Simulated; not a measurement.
From formation energies to a reaction energy: Hf3Ta2F

Level of theory: DFT PBE, scalar-relativistic, plane waves, PAW. Settings: cutoff 420 eV, Γ-centred meshes spaced at most about 0.3 Å⁻¹, and about 0.25 Å⁻¹ or finer for metals (2π included), Gaussian smearing. No spin polarisation.

Formation energies are uncorrected and refer to the elements' standard structures at the same level (F₂ as a molecule).

These are static total energies at zero pressure. These runs have no spin–orbit coupling, which can matter for Hf and Ta. A magnetic state wasn't ruled out in cells without spin, among them Hf3Ta2F P-3m1.

A trial structure of Hf3Ta2F (reached from: NaNi2O3 type (P-3m1); relaxed: space group P-3m1 (No. 164), a = 3.129 Å, c = 13.164 Å) has a formation energy of -0.347 eV/atom. At its composition the lowest mixture among the elements and 5 reference phases computed alike (others may be missing) consists of these:

```
      phase             source  ΔE_f (eV/atom)
 Hf (solid)            element          -0.001
 Ta (solid)            element          -0.001
HfF4 (C2/c)  Materials Project          -3.710
```

The lowest database cells of Hf (-0.001) and Ta (-0.001) lie slightly below the reference, hence the non-zero entries.

Question: Write the balanced decomposition and find its energy per atom, per formula unit and per mole of formula units.

Answer: Balancing Hf, Ta and F gives 4 Hf3Ta2F → 11 Hf + 8 Ta + HfF4. The left side holds 24 atoms, and the products take 11/24 (Hf), 8/24 (Ta) and 5/24 (HfF4) of them. The mixture therefore lies at 11/24 × (-0.001) + 8/24 × (-0.001) + 5/24 × (-3.710) = -0.774 eV/atom. The reaction energy is -0.774 − (-0.347) = -0.427 eV/atom. Times 6 atoms that is -2.562 eV per Hf3Ta2F, and times 96.485 it is -247 kJ per mole of Hf3Ta2F. Decomposition is downhill, so the trial structure is unstable against this mixture.
